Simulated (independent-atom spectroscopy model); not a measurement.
## X-ray fluorescence of LaFe₁₂B₆

Material: LaFe₁₂B₆, density 7.287 g/cm³ (from a DFT-relaxed cell). Calculated with the Sherman equation for a thick sample under monochromatic light: primary fluorescence only, ideal detector. Only a fixed set of main lines is modelled (Kα, Kβ; from Sc Lℓ, Lη, Lα, Lβ1-4,6,15, Lγ1-3; from Gd Mα and Mβ, which are rough), and Siegbahn partners within 80 eV are merged at their weighted mean. Lines under 1 keV or 0.3 % are left out.

Conditions: 8.048 keV photons, incidence 90°, take-off 30° from the surface.

```tsv
energy (keV)	assignment	relative intensity	depth (μm)
4.649	La Lα1,2	3.2	2.1
5.042	La Lβ1	2.0	2.4
5.143	La Lβ3	0.39	2.4
5.384	La Lβ2,15	0.65	2.6
5.792	La Lγ1	0.32	2.3
6.400	Fe Kα1,2	100.0	2.3
7.058	Fe Kβ1,3	15.2	2.6
```

The depth is the 1/e sampling depth of each line in this geometry.

No peak is listed for B: its lines are not excited, lie outside the range or fall under the cut.
